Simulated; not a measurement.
Ti2CF2:
```
CELL_PARAMETERS angstrom
      3.05501     0.00000     0.00000
     -1.52751     2.64572     0.00000
      0.00000     0.00000    36.00000
ATOMIC_POSITIONS crystal
  F  0.33333 0.66667 0.43364
  Ti 0.66667 0.33333 0.46843
  C  0.00000 0.00000 0.50000
  Ti 0.33333 0.66667 0.53157
  F  0.66667 0.33333 0.56636
```
Free-standing layer in the xy plane with vacuum along z and no interaction between images.

In-plane strain on the PBE-relaxed layer, atoms relaxed; PBE (plane waves, PAW). Strained cells keep their symmetry and size, so buckling under compression is not allowed; words on stability below refer to the unstrained layer.

| strain x / y (%) | ΔE (meV/atom) | tension xx (N/m) | tension yy (N/m) | thickness (Å) | work function (eV) |
|---|---|---|---|---|---|
| -4 / -4 | 40.4 | -10.51 | -10.51 | 4.94 | 4.89 |
| -2 / -2 | ? | ? | ? | ? | ? |
| -1 / 0 | 0.9 | -1.77 | -0.72 | 4.80 | 4.80 |
| 0 / 0 | 0.0 | -0.01 | -0.01 | 4.78 | 4.80 |
| 1 / 0 | 0.9 | 1.74 | 0.67 | 4.76 | 4.80 |
| 2 / 2 | 9.6 | 4.58 | 4.58 | 4.71 | 4.81 |
| 4 / 4 | ? | ? | ? | ? | ? |

Question: Fill in the missing entries.

Answer: 
- 4 / 4, ΔE (meV/atom): 37.0
- 4 / 4, tension xx (N/m): 8.52
- 4 / 4, tension yy (N/m): 8.52
- 4 / 4, thickness (Å): 4.65
- 4 / 4, work function (eV): 4.83
- -2 / -2, ΔE (meV/atom): 10.2
- -2 / -2, tension xx (N/m): -5.15
- -2 / -2, tension yy (N/m): -5.15
- -2 / -2, thickness (Å): 4.85
- -2 / -2, work function (eV): 4.81

Space group P-3m1 (M2XT2 MXene (fcc sites)-type). The layer was typed in or built on a layer type; whether it exists free-standing was not checked. The PBE relaxation kept the symmetry of its start; its stability against distortions is not shown here. No spin polarisation was allowed.

Potentials: the later of the program's two PAW sets.
